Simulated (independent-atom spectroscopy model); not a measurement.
**X-ray reflectivity of WSe₂ / Si**

Simulated: specular X-ray reflectivity by Parratt recursion with Névot-Croce roughness and Henke factors; no beam divergence or background; θ is the grazing angle of incidence, not 2θ. Photon energy 6930.3 eV; layers from the top.

```
layer  density (g/cm³)  thickness (nm)  roughness of its top (nm)
 WSe₂             7.94            32.1                       0.81
   Si             2.33       substrate                       0.73
```

```
θ (°)  log₁₀ R
 0.09    -0.01
 0.13    -0.02
 0.17    -0.03
 0.21    -0.04
 0.25    -0.05
 0.29    -0.06
 0.33    -0.08
 0.37    -0.12
 0.41    -0.22
 0.45    -0.76
 0.49    -0.83
 0.53    -1.60
 0.57    -1.28
 0.61    -1.60
 0.65    -2.21
 0.69    -1.73
 0.73    -2.01
 0.77    -2.83
 0.81    -2.22
 0.85    -2.25
 0.89    -3.01
 0.93    -2.88
 0.97    -2.55
 1.01    -2.88
 1.05    -3.81
 1.09    -3.05
 1.13    -2.97
 1.17    -3.53
 1.21    -3.99
 1.25    -3.33
 1.29    -3.41
 1.33    -4.22
 1.37    -4.13
 1.41    -3.66
 1.45    -3.86
 1.49    -4.93
 1.53    -4.34
 1.57    -4.02
 1.61    -4.32
 1.65    -5.64
 1.69    -4.61
 1.73    -4.39
 1.77    -4.79
 1.81    -6.20
 1.85    -4.91
 1.89    -4.77
 1.93    -5.26
 1.97    -6.48
 2.01    -5.24
 2.05    -5.17
 2.09    -5.75
 2.13    -6.67
 2.17    -5.60
 2.21    -5.58
 2.25    -6.24
 2.29    -6.89
 2.33    -5.97
 2.37    -6.00
 2.41    -6.74
 2.45    -7.16
```

The reflectivity stays below one half from 0.45° on. Away from its ends the grid shows 13 minima deeper than 0.02 in log₁₀ R, and log₁₀ R is -7.2 at 2.45°. Above the critical angle this step would barely resolve the fastest fringes.
